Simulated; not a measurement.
**Be3N2 in 9 trial structures**

Be3N2 was placed in 9 structures, taken from a database of computed structures, borrowed from other compounds or built from prototypes, and relaxed with PBEsol and then r2SCAN+rVV10, symmetry kept. Energies are static, from a final single point; gaps are the least over its mesh and special points. Computed values for non-magnetic cells; some structures come from databases, others from prototypes and may be hypothetical.

```json
{"start": "database cell P6_3/mmc (10 atoms)", "ends in": "P6_3/mmc", "volume (Å³/atom)": "6.76", "energy, r2SCAN+rVV10 (meV/atom)": "0", "gap, r2SCAN+rVV10 (eV)": "3.98", "shaken (PBEsol)": "not tested"}
{"start": "Mg3Sb2 type (No. 164)", "ends in": "P-3m1", "volume (Å³/atom)": "6.31", "energy, r2SCAN+rVV10 (meV/atom)": "192", "gap, r2SCAN+rVV10 (eV)": "4.97", "shaken (PBEsol)": "falls 141 meV"}
{"start": "Te3As2 type (No. 12)", "ends in": "C2/m", "volume (Å³/atom)": "6.84", "energy, r2SCAN+rVV10 (meV/atom)": "251", "gap, r2SCAN+rVV10 (eV)": "3.70", "shaken (PBEsol)": "not tested"}
{"start": "V3B2 type (No. 127)", "ends in": "P4/mbm", "volume (Å³/atom)": "6.67", "energy, r2SCAN+rVV10 (meV/atom)": "1089", "gap, r2SCAN+rVV10 (eV)": "metal", "shaken (PBEsol)": "not tested"}
{"start": "Li3Al2 type (No. 166)", "ends in": "R-3m", "volume (Å³/atom)": "8.15", "energy, r2SCAN+rVV10 (meV/atom)": "360", "gap, r2SCAN+rVV10 (eV)": "2.94", "shaken (PBEsol)": "falls 211 meV"}
{"start": "Ca3N2 type (No. 167)", "ends in": "R-3c", "volume (Å³/atom)": "6.61", "energy, r2SCAN+rVV10 (meV/atom)": "196", "gap, r2SCAN+rVV10 (eV)": "4.96", "shaken (PBEsol)": "not tested"}
{"start": "database cell R3m (5 atoms)", "ends in": "R3m", "volume (Å³/atom)": "6.75", "energy, r2SCAN+rVV10 (meV/atom)": "22", "gap, r2SCAN+rVV10 (eV)": "3.38", "shaken (PBEsol)": "returns (10 atoms)"}
{"start": "Eu3Ga2 type (No. 15)", "ends in": "C2/c", "volume (Å³/atom)": "6.76", "energy, r2SCAN+rVV10 (meV/atom)": "141", "gap, r2SCAN+rVV10 (eV)": "3.99", "shaken (PBEsol)": "not tested"}
{"start": "Fe3Sn2 type (No. 166)", "ends in": "R-3m", "volume (Å³/atom)": "7.55", "energy, r2SCAN+rVV10 (meV/atom)": "675", "gap, r2SCAN+rVV10 (eV)": "unsettled", "shaken (PBEsol)": "not tested"}
```
Energies count from the lowest cell; the last column tells what a randomly displaced small cell does when relaxed without symmetry, which tests only the distortions that fit it.

Of the symmetric cells the lowest is the one started from database cell P6_3/mmc (10 atoms), which ends in P6_3/mmc (No. 194), 22 meV an atom below the next (database cell R3m (5 atoms)). Other structures, not tried here, could lie lower.

The falls are PBEsol's, in meV an atom on the shaken cell's own mesh; a cell that falls isn't a minimum, and its place in the table may change once it distorts.

The cells in order of energy (the first three):
- database cell P6_3/mmc (10 atoms): P6_3/mmc, 6.76 Å³ an atom. Be is surrounded by 4 N at 1.67–1.80 Å; Be is surrounded by 3 N at 1.64 Å; N is surrounded by 6 Be at 1.80 Å; N is surrounded by 5 Be at 1.64–1.67 Å.
- database cell R3m (5 atoms): R3m, 6.75 Å³ an atom. Be has 3 N at 1.64 Å; Be has 4 N at 1.65–1.84 Å; Be has 4 N at 1.68–1.77 Å; N has 5 Be at 1.64–1.68 Å; N has 6 Be at 1.77–1.84 Å.
- Eu3Ga2 type (No. 15): C2/c, 6.76 Å³ an atom. Be is surrounded by 4 N at 1.71–1.77 Å; Be is surrounded by 4 N at 1.72–1.86 Å; N is surrounded by 6 Be at 1.71–1.86 Å.

The lowest symmetric cell:
```xyz
10
Lattice="2.8341 0.0000 0.0000 -1.4170 2.4544 0.0000 0.0000 0.0000 9.7163" Properties=species:S:1:pos:R:3 pbc="T T T"
Be    0.0000    1.6363    0.7603
Be    1.4170    0.8181    5.6185
Be    1.4170    0.8181    8.9560
Be    0.0000    1.6363    4.0979
Be    0.0000    0.0000    2.4291
Be    0.0000    0.0000    7.2872
N     0.0000    0.0000    0.0000
N     0.0000    0.0000    4.8582
N     0.0000    1.6363    2.4291
N     1.4170    0.8181    7.2872
```

Wall-clock times with 5 to 10 atoms in the input: r2SCAN+rVV10 single point (9 runs), 4.8 to 17 s each; r2SCAN+rVV10 relaxation (9 runs), 14 to 43 s each; PBEsol relaxation (12 runs), 5.4 s to 4.1 min each. They ran on 2 to 4 threads of Arm Neoverse V1 or Arm Neoverse V2. Launch command of the longest: `dft run input.yaml --threads 2 --pin off --max-ram 2211MiB --backend cpu --events-out ev --progress --plain --runs-dir out`. This isn't a like-for-like benchmark. The hosts were shared, and the program was a development build.
